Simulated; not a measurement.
GaSe (beta-GaS type, space group P6_3/mmc)

```
GaSe
1.0
    3.75297     0.00000     0.00000
   -1.87649     3.25017     0.00000
    0.00000     0.00000    16.11763
Ga Se
4 4
Direct
  0.33333   0.66667   0.17456
  0.66667   0.33333   0.67456
  0.66667   0.33333   0.82544
  0.33333   0.66667   0.32544
  0.33333   0.66667   0.60266
  0.66667   0.33333   0.10266
  0.66667   0.33333   0.39734
  0.33333   0.66667   0.89734
```

This relaxed cell (volume V₀) is scaled evenly in all directions, its shape held. The atoms relax within the cell's symmetry.

These are r2SCAN+rVV10 (plane waves to 500 eV, PAW, scalar-relativistic) values and carry that method's errors. k mesh 10×10×2 (Γ-centred), Fermi-Dirac smearing 0.05 eV. Energies are smeared free energies. With the shape held, the modulus is that of even scaling; a crystal free to change shape is softer. GaSe was relaxed with its symmetry unable to fall. The PAW data are the program's earlier set. The zero of ΔE is the relaxed starting cell.

```
V (Å³/atom)  ΔE (meV/atom)
-----------  -------------
22.117                35.6
22.732                19.0
23.346                 8.0
23.961                 1.9
24.575                 0.0
25.189                 1.6
25.804                 6.4
26.418                13.7
27.032                23.3
```

Q: What is the fitted pressure derivative B₀′?

A: 5.1.

Q: What bulk modulus at fixed cell shape B₀ follows from a third-order Birch-Murnaghan fit?

A: 37.2 GPa. Check by three points about V = 24.575 Å³/atom, step 0.614: d²E/dV² ≈ (1.9 − 2·0.0 + 1.6) meV / 0.614² = 0.00927 eV/Å⁶, and V·d²E/dV² × 160.2 = 36.5 GPa.

(A scan under strain: stresses follow from slopes of the energy per volume, elastic moduli from its curvatures.)
